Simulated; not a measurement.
A starting guess for LuAlN2:

```xyz
16
Lattice="5.7388 0.0000 0.0000 0.0000 7.0367 0.0000 0.0000 0.0000 5.4287" Properties=species:S:1:pos:R:3 pbc="T T T"
Lu     3.3502     6.1423     5.2873
Lu     2.3887     0.8944     2.5729
Lu     5.2581     2.6239     2.5729
Lu     0.4807     4.4128     5.2873
Al     0.4562     0.8703     5.2921
Al     5.2826     6.1664     2.5778
Al     2.4132     4.3886     2.5778
Al     3.3256     2.6481     5.2921
N      3.4189     5.9770     2.5691
N      2.3200     1.0597     5.2834
N      5.1894     2.4586     5.2834
N      0.5494     4.5781     2.5691
N      3.1627     2.8549     1.7588
N      2.5761     4.1818     4.4732
N      5.4455     6.3733     4.4732
N      0.2933     0.6634     1.7588
```

Task: What pressure and largest force component does the unnamed program at the PBE level (PAW) find here?

Result: -1.7 GPa and 2.42 eV/Å.

Task: Cell and atoms are relaxed under the start's symmetry. What changes?

Result: The volume shrinks by 2.3 % and the energy changes by -210 meV/atom; space group Pna2_1. Structure at the end of this first relaxation, on a coarse k-mesh:
```xyz
16
Lattice="5.9094 0.0000 0.0000 0.0000 6.9398 0.0000 0.0000 0.0000 5.2246" Properties=species:S:1:pos:R:3 pbc="T T T"
Lu     3.5416     6.0878     5.1210
Lu     2.3679     0.8520     2.5087
Lu     5.3226     2.6179     2.5087
Lu     0.5869     4.3219     5.1210
Al     0.4301     0.8769     5.2038
Al     5.4794     6.0630     2.5915
Al     2.5246     4.3468     2.5915
Al     3.3848     2.5930     5.2038
N      3.5798     5.9213     2.1515
N      2.3296     1.0185     4.7638
N      5.2844     2.4514     4.7638
N      0.6251     4.4884     2.1515
N      3.2478     2.7517     1.8706
N      2.6617     4.1881     4.4829
N      5.6164     6.2216     4.4829
N      0.2931     0.7182     1.8706
```

The start of the workflow was typed in or built on a structure type; neither database checked (COD, Materials Project) lists it. Whether it is the stable phase at ambient conditions was not checked. The PBE relaxation kept the symmetry of its start; its stability against distortions is not shown here. Spin–orbit coupling is left out wherever it is not named.

Potentials: the earlier of the program's two PAW sets.
